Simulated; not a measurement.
# PaS in the WC-type structure

Method: r²SCAN, scalar-relativistic; collinear spin; PAW, 500 eV, Γ-centred 12×12×10 mesh, 0.05 eV Gaussian smearing; PAW files: the program's generated set soft_2.

```
CELL_PARAMETERS angstrom
3.62364 0.00000 0.00000
-1.81182 3.13816 0.00000
0.00000 0.00000 3.81491
ATOMIC_POSITIONS crystal
Pa 0.00000 0.00000 0.00000
S 0.66667 0.33333 0.50000
```

This is a trial structure: such lanthanide and actinide compounds mostly take the rock-salt structure.

Magnetic state: ferromagnetic, site spin moments Pa 0.20 μB.

Q: Which orbitals carry the states at the Fermi level, and how many states are there?

A: Within 0.1 eV of it: Pa 5f 74 %, Pa 6d 20 % (shares among the projected shells). The density of states at the Fermi level is about 2.5 states/eV per cell, averaged over 0.3 eV.

Density of states (tetrahedra, averaged over 0.5 eV; states/eV per cell of 2 atoms; energy in eV from the Fermi level; projections on Löwdin-orthogonalised atomic orbitals, summed over sites):

```csv
E,total,Pa 5f up,Pa 5f down,S 3p,Pa 6d up,Pa 6d down
-6.60,1.3,0.0,0.0,0.8,0.2,0.2
-6.10,2.1,0.0,0.0,1.3,0.3,0.3
-5.60,1.6,0.0,0.0,1.0,0.2,0.2
-5.10,2.0,0.1,0.1,1.4,0.2,0.2
-4.60,2.1,0.1,0.1,1.5,0.2,0.2
-4.10,2.6,0.1,0.1,1.9,0.2,0.2
-3.60,0.1,0.0,0.0,0.1,0.0,0.0
-3.10,0.0,0.0,0.0,0.0,0.0,0.0
-2.60,0.0,0.0,0.0,0.0,0.0,0.0
-2.10,0.3,0.0,0.0,0.0,0.1,0.1
-1.60,0.7,0.1,0.0,0.0,0.3,0.3
-1.10,1.5,0.2,0.2,0.1,0.4,0.5
-0.60,1.9,0.6,0.4,0.1,0.3,0.3
-0.10,2.5,1.1,0.7,0.1,0.3,0.3
0.40,8.5,3.6,3.8,0.1,0.4,0.5
0.90,7.8,4.2,2.8,0.1,0.3,0.3
1.40,6.6,2.3,3.4,0.1,0.3,0.3
1.90,2.4,0.7,1.3,0.1,0.1,0.2
2.40,0.7,0.2,0.1,0.1,0.2,0.1
2.90,1.5,0.2,0.2,0.1,0.4,0.4
3.40,2.0,0.2,0.2,0.2,0.6,0.5
3.90,2.4,0.1,0.2,0.2,0.7,0.6
```

Spin–orbit coupling, which matters for such heavy elements, is left out. The run wasn't fully tested for a lower electronic state. Site moments are of spin, integrated over atomic spheres.

The run behind this (2 atoms in its input, 3 SCF iterations) took 87 s of wall time on 2 threads of Arm Neoverse V1, with a peak memory of 0.69 GiB. The command was `dft run input.yaml --threads 2 --pin off --max-ram 3072MiB --backend cpu --events-out ev --progress --plain --runs-dir out`. The host was shared, so the time is rough. The program was a development build.
